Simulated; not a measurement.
A generated cell, not matched to a known phase here, of MgBeS2: R-3m, hexagonal axes (No. 166), hR4; a = 3.469 Å, b = 3.469 Å, c = 17.219 Å, α = 90.00°, β = 90.00°, γ = 120.00°; S 6c (0.000, 0.000, 0.241); Mg 3a (0.000, 0.000, 0.000); Be 3b (0.000, 0.000, 0.500). Computed with r2SCAN (plane waves to 500 eV, PAW, scalar-relativistic). Element references, the lowest calculated here: Mg (P6₃/mmc), Be (P6₃/mmc), S (Fddd).

What formation energy of this R-3m form of MgBeS2 from the elements does r2SCAN give?

-1.09 eV/atom.

How does this cell stand against the other phases calculated?

It lies 0.36 eV/atom above their hull: MgBeS2 → BeS + MgS (BeS F-43m, MgS Fm-3m) releases that much. A lower structure of this composition may exist.

This is the hull of the energies calculated here, no anion corrections; phases that were not calculated are missing from it. Values are rounded to 0.01 eV/atom. Not shown to be the ambient phase of their composition (a lower form may be missing, and a cell relaxed within its start's symmetry can be a saddle point): MgBeS2 (R-3m). The compounds carry no spin polarisation.
